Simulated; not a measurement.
## Property card for CaTiN₂

CaTiN2:
```
CaTiN2
1.0
    6.06517     0.00000     0.00000
    0.00000     7.35692     0.00000
    0.00000     0.00000     5.33599
Ca Ti N
4 4 8
Direct
  0.08925   0.62078   0.97477
  0.91075   0.37922   0.47477
  0.58925   0.87922   0.97477
  0.41075   0.12078   0.47477
  0.06664   0.12652   0.99858
  0.93336   0.87348   0.49858
  0.56664   0.37348   0.99858
  0.43336   0.62652   0.49858
  0.04513   0.09305   0.35179
  0.95487   0.90695   0.85179
  0.54513   0.40695   0.35179
  0.45487   0.59305   0.85179
  0.11742   0.66005   0.43486
  0.88258   0.33995   0.93486
  0.61742   0.83995   0.43486
  0.38258   0.16005   0.93486
```

Space group Pna2_1 (No. 33); conventional cell a = 6.0652 Å, b = 7.3569 Å, c = 5.3360 Å, α = 90.00°, β = 90.00°, γ = 90.00°.

Method: the unnamed program at the PBE level (PAW). The cell and atoms are relaxed at this level. Other levels are named where they apply.

Cell and energy:

- Volume per atom = 14.88 Å³
- Density = 3.23 g/cm³
- Formation energy from the elements (no fitted shifts) = -1387 meV/atom

Electronic structure:

* **Band gap**: 2.05 eV (indirect)
* **Valence-band maximum**: at Γ
* **Conduction-band minimum**: on the Γ–X line, 60 % of the way from Γ (k = 0.302, 0.000, 0.000 in fractions of the reciprocal vectors) (2 equivalent valleys)
* **Smallest direct gap on the standard path**: 2.15 eV
* **Electron effective mass**: 0.45, 1.5, 6.4 mₑ (principal values)
* **Hole effective mass**: 0.84, 1.1, 1.1 mₑ (principal values)

Magnetism:

- Magnetic order = non-magnetic (starting moments vanished)

The start of the workflow was typed in or built on a structure type; neither database checked (COD, Materials Project) lists it. COD files the formula under space group No. 31, 59. Its standing as an ambient phase is unchecked. Symmetry was held in the PBE relaxation; its stability against distortions is not shown here. The workflow began spin-polarised and lost its moments. The references are the lowest solids computed at this level, not always the standard phases (solids in place of the gases).

Potentials: the earlier of the program's two PAW sets.
